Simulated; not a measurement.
According to plane-wave PAW PBEsol, MoN in the rock salt structure (Fm-3m) relaxes to a = 4.292 Å. N has 6 nearest neighbours from 2.15 Å (octahedral); Mo has 6 nearest neighbours from 2.15 Å (octahedral). Against the elements it lies at -0.20 eV/atom, with no fitted shifts.

Electronic character: metallic (no gap). Gap from PBEsol with spin–orbit coupling: none (metallic). The magnetic state found is non-magnetic (starting moments vanished).

An equation-of-state fit gives a bulk modulus of 359 GPa. The relaxed-ion elastic constants in GPa are C11 = 647, C12 = 215, C44 = -40.0. The highest mode at Γ lies at 192 cm⁻¹.

The start of the workflow was typed in or built on a structure type; the Crystallography Open Database copy checked does not list it. COD files the formula under space group No. 186, so this cell is another polymorph or a model. Its standing as an ambient phase is unchecked. The cell was relaxed with PBEsol under the symmetry of its start. At this level the phase is mechanically unstable. The workflow began spin-polarised and lost its moments. As this level gives no gap, shear constants depend on the k-mesh and smearing (Fermi–Dirac, 0.1 eV here). As this level gives no gap, phonon frequencies hold no LO–TO term and depend on the k-mesh and smearing (Fermi–Dirac, 0.1 eV here). On the denser mesh and wider smearing of the elastic run this cell carries a stress of 0.5 GPa. The references are the lowest solids computed at this level, not always the standard phases (solids in place of the gases). Scalar-relativistic: spin–orbit coupling is off unless named, which matters more the heavier the elements.

Potentials: the later of the program's two PAW sets.
